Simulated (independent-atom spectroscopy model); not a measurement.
# X-ray reflectivity of CdTe / Si

Model calculation of the specular X-ray reflectivity by Parratt recursion with Névot-Croce roughness and Henke factors; no beam divergence or background; θ is the grazing angle of incidence, not 2θ. Photon energy 10000 eV; layers from the top.

```csv
layer,density (g/cm³),thickness (nm),roughness of its top (nm)
CdTe,5.75,1.73,0.28
Si,2.33,substrate,0.58
```

(θ (°), log₁₀ R): (0.100, -0.03), (0.150, -0.05), (0.200, -0.76), (0.250, -1.28), (0.300, -1.59), (0.350, -1.81), (0.400, -1.99), (0.450, -2.15), (0.500, -2.29), (0.550, -2.42), (0.600, -2.54), (0.650, -2.65), (0.700, -2.76), (0.750, -2.87), (0.800, -2.97), (0.850, -3.08), (0.900, -3.18), (0.950, -3.28), (1.000, -3.39), (1.050, -3.49), (1.100, -3.59), (1.150, -3.70), (1.200, -3.80), (1.250, -3.91), (1.300, -4.01), (1.350, -4.12), (1.400, -4.23), (1.450, -4.33), (1.500, -4.44), (1.550, -4.54), (1.600, -4.64), (1.650, -4.73), (1.700, -4.83), (1.750, -4.91), (1.800, -5.00), (1.850, -5.08), (1.900, -5.15), (1.950, -5.22), (2.000, -5.28), (2.050, -5.34), (2.100, -5.40), (2.150, -5.45), (2.200, -5.51), (2.250, -5.56), (2.300, -5.61), (2.350, -5.67), (2.400, -5.72), (2.450, -5.77), (2.500, -5.83), (2.550, -5.88)

The reflectivity stays below one half from 0.2° on. Away from its ends the grid shows no minima deeper than 0.02 in log₁₀ R, and log₁₀ R is -5.9 at 2.55°.
